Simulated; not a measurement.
Ni₂Si (Co2Si type, space group Pnma)

Space group Pnma (No. 62); a = 4.916 Å, b = 3.698 Å, c = 7.008 Å, α = 90.00°, β = 90.00°, γ = 90.00°

```json
[
 {"atom": "Ni", "site": "4c", "symmetry": ".m.", "x": "0.0422", "y": "0.2500", "z": "0.7075"},
 {"atom": "Ni", "site": "4c", "symmetry": ".m.", "x": "0.1715", "y": "0.2500", "z": "0.0603"},
 {"atom": "Si", "site": "4c", "symmetry": ".m.", "x": "0.2083", "y": "0.2500", "z": "0.3866"}
]
```

The volume is varied about the relaxed value V₀ at fixed cell shape. The atoms relax within the cell's symmetry.

These are PBEsol (plane waves to 420 eV, PAW, scalar-relativistic) values and carry that method's errors. k mesh 8×10×6 (Γ-centred), Fermi-Dirac smearing 0.05 eV. Energies are smeared free energies. Ni2Si is run without spin polarisation. Ni2Si was relaxed with its symmetry unable to fall. Relaxed Ni2Si has the space group of a phase filed in the COD or a table of measured cells, and wasn't matched to it further. ΔE is measured from the relaxed starting cell.

What ΔE (eV/atom) does the calculation give at V/V₀ = 0.867, 0.920, 0.947, 1.027, 1.160?


```json
[
 {"V/V₀": "0.867", "ΔE (eV/atom)": "0.171"},
 {"V/V₀": "0.920", "ΔE (eV/atom)": "0.055"},
 {"V/V₀": "0.947", "ΔE (eV/atom)": "0.023"},
 {"V/V₀": "1.027", "ΔE (eV/atom)": "0.005"},
 {"V/V₀": "1.160", "ΔE (eV/atom)": "0.141"}
]
```

(Under strain, the slope of the energy per volume gives the stress and its curvature an elastic modulus.)
